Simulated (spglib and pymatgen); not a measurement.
Film: GeRh2, Pnma (No. 62), a = 5.4990 Å, b = 4.0126 Å, c = 7.5842 Å, α = β = γ = 90.00°.

Substrate: GaN, P6₃mc (No. 186), a = b = 3.1889 Å, c = 5.1924 Å, α = β = 90.00°, γ = 120.00°; face (110).

Q: How well do low-index faces of GeRh2 match GaN (110)? Give a small common cell within about 3 % in length and 1 % in angle.

A: This is not unique; one that fits is lattice matching after Zur and McGill, cells up to 250 Å², about 3 % in length and 1 % in angle, strain as put on the film; geometry alone, chemistry at the interface ignored.

```tsv
film face	film meshes	substrate meshes	area (Å²)	side 1 (Å)	side 2 (Å)	angle (°)	strain 1 (%)	strain 2 (%)
(100)	none	–	–	–	–	–	–	–
(010)	2	3	86.0	5.52	15.58	90.0	+0.4	+2.7
(001)	4	3	86.0	5.52	15.58	90.0	+0.4	-2.9
(110)	none	–	–	–	–	–	–	–
```

GaN: The structure is the DFT-relaxed one (GGA, GGA+U or r2SCAN) of Materials Project entry mp-804.

Structure: Materials Project mp-22585, relaxed with DFT. By spglib and pymatgen, symprec 0.01 Å.
